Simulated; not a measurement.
Relaxed-ion elastic tensor of ScSi in space group Cmcm (No. 63; Sc on 4c, Si on 4c) in GPa (Voigt order), PBE (plane waves, PAW); density 3.34 g/cm³, 18.15 Å³ per atom.

```
      1     2     3     4    5     6
-  ----  ----  ----  ----  ---  ----
1   170  44.0  77.4   0.0  0.0   0.0
2  44.0   236  32.2   0.0  0.0   0.0
3  77.4  32.2   203   0.0  0.0   0.0
4   0.0   0.0   0.0  47.7  0.0   0.0
5   0.0   0.0   0.0   0.0  113   0.0
6   0.0   0.0   0.0   0.0  0.0  59.0
```

**Question.** Is the crystal mechanically stable?

**Answer.** Yes: the smallest eigenvalue of C is 47.7 GPa.

**Question.** Work out the Voigt, Reuss and Hill averages.

**Answer.** K_V = 102, K_R = 101, K_H = 102; G_V = 74.2, G_R = 65.9, G_H = 70.1 GPa.

**Question.** Give Young's modulus, Poisson's ratio, Pugh's ratio and the universal anisotropy index.

**Answer.** E = 9KG/(3K + G) = 171 GPa; ν = 0.22; K/G = 1.45 (brittle by the Pugh limit of 1.75); A_U = 5G_V/G_R + K_V/K_R − 6 = 0.63.

**Question.** Estimate the sound speeds and the Debye temperature.

**Answer.** v_l = √((K + 4G/3)/ρ) = 7640 m/s, v_t = √(G/ρ) = 4580 m/s, mean 5070 m/s; Θ = (h/k)(3n/4πV)^(1/3) v_m = 574 K.

**Question.** How much does each axis shrink under pressure?

**Answer.** Linear compressibilities β_i = Σ_j S_ij (j = 1 to 3): x 3.7, y 3.1, z 3.0 per TPa.

The workflow started from a Materials Project entry (that database holds measured and hypothetical structures alike); the Crystallography Open Database copy checked does not list it. Whether it is the stable phase at ambient conditions was not checked. The PBE relaxation kept the symmetry of its start; of distortions, only those at the zone centre were tested. No spin polarisation was allowed. As this level gives no gap, shear constants depend on the k-mesh and smearing (Fermi–Dirac, 0.1 eV here).

Potentials: the later of the program's two PAW sets.
